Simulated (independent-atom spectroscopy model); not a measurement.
X-ray reflectivity of Zr / ZnSe / W / SnO₂ / SiC

Calculated: specular X-ray reflectivity by Parratt recursion with Névot-Croce roughness and Henke factors; no beam divergence or background; θ is the grazing angle of incidence, not 2θ. Photon energy 8047.8 eV; layers from the top.

```tsv
layer	density (g/cm³)	thickness (nm)	roughness of its top (nm)
Zr	6.49	55	0.7
ZnSe	4.51	3.25	0.57
W	16.9	1.85	0.62
SnO₂	6.65	5.91	0.62
SiC	3.21	substrate	0.6
```

| θ (°) | log₁₀ R |
| --- | --- |
| 0.06 | -0.01 |
| 0.07 | -0.01 |
| 0.08 | -0.01 |
| 0.09 | -0.01 |
| 0.1 | -0.02 |
| 0.11 | -0.02 |
| 0.12 | -0.02 |
| 0.13 | -0.02 |
| 0.14 | -0.02 |
| 0.15 | -0.02 |
| 0.16 | -0.03 |
| 0.17 | -0.03 |
| 0.18 | -0.03 |
| 0.19 | -0.03 |
| 0.2 | -0.04 |
| 0.21 | -0.04 |
| 0.22 | -0.04 |
| 0.23 | -0.05 |
| 0.24 | -0.05 |
| 0.25 | -0.05 |
| 0.26 | -0.06 |
| 0.27 | -0.06 |
| 0.28 | -0.07 |
| 0.29 | -0.08 |
| 0.3 | -0.09 |
| 0.31 | -0.10 |
| 0.32 | -0.12 |
| 0.33 | -0.16 |
| 0.34 | -0.23 |
| 0.35 | -0.38 |
| 0.36 | -0.52 |
| 0.37 | -0.78 |
| 0.38 | -0.69 |
| 0.39 | -0.83 |
| 0.4 | -1.34 |
| 0.41 | -1.00 |
| 0.42 | -0.85 |
| 0.43 | -1.13 |
| 0.44 | -2.05 |
| 0.45 | -1.37 |

The reflectivity stays below one half from 0.35° on. Away from its ends the grid shows 3 minima deeper than 0.02 in log₁₀ R, and log₁₀ R is -1.4 at 0.45°.
